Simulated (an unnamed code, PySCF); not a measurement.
A molecule has these computed properties:

| Property | Result |
|---|---|
| orbital gap (M06-2X/def2-TZVPD, PySCF; gas phase, geometry B3LYP-D3(BJ)/def2-SVP) | 10.23 eV |
| highest occupied level (M06-2X/def2-TZVPD, PySCF; gas phase, geometry B3LYP-D3(BJ)/def2-SVP) | -10.04 eV |
| orbital gap (ωB97X/def2-TZVPD, PySCF; gas phase, geometry PBE0-D3(BJ)/def2-SVP) | 12.61 eV |
| orbital gap (PBE/def2-TZVPD, PySCF; gas phase, geometry PBE0-D3(BJ)/def2-SVP) | 6.02 eV |
| atomisation energy (CCSD(T)/CBS(cc-pV(T+d)Z,cc-pV(Q+d)Z) + [CCSDT(Q) - CCSD(T)]/cc-pV(D+d)Z + core + X2C, the unnamed code; electronic, to ground-state atoms. No spin-orbit coupling) | 699.0 kcal/mol |
| highest occupied level (ωB97X/def2-TZVPD, PySCF; gas phase, geometry PBE0-D3(BJ)/def2-SVP) | -11.14 eV |
| highest occupied level (PBE/def2-TZVPD, PySCF; gas phase, geometry PBE0-D3(BJ)/def2-SVP) | -7.31 eV |

Which substance is it?
A. H6OSi2 (SMILES [SiH3]O[SiH3])
B. H2OSn (SMILES [OH][SnH])
C. CH3ClOSi (SMILES O=C[SiH2]Cl)
D. Cl2Si (SMILES Cl[Si]Cl)

A, H6OSi2 (SMILES [SiH3]O[SiH3]). The others differ: CH3ClOSi (SMILES O=C[SiH2]Cl) has orbital gap 2.78 eV (PBE/def2-TZVPD, PySCF; gas phase, geometry B3LYP-D3(BJ)/def2-SVP) and highest occupied level -6.08 eV (PBE/def2-TZVPD, PySCF; gas phase, geometry B3LYP-D3(BJ)/def2-SVP); Cl2Si (SMILES Cl[Si]Cl) has orbital gap 3.01 eV (PBE/def2-TZVPD, PySCF; gas phase, geometry PBE0-D3(BJ)/def2-TZVP) and orbital gap 9.19 eV (ωB97X/def2-TZVPD, PySCF; gas phase, geometry PBE0-D3(BJ)/def2-TZVP); H2OSn (SMILES [OH][SnH]) has orbital gap 6.12 eV (M06-2X/def2-TZVPD, PySCF; gas phase, geometry B3LYP-D3(BJ)/def2-TZVP) and highest occupied level -7.88 eV (M06-2X/def2-TZVPD, PySCF; gas phase, geometry B3LYP-D3(BJ)/def2-TZVP).

The unnamed code is a quantum-chemistry and plane-wave program.
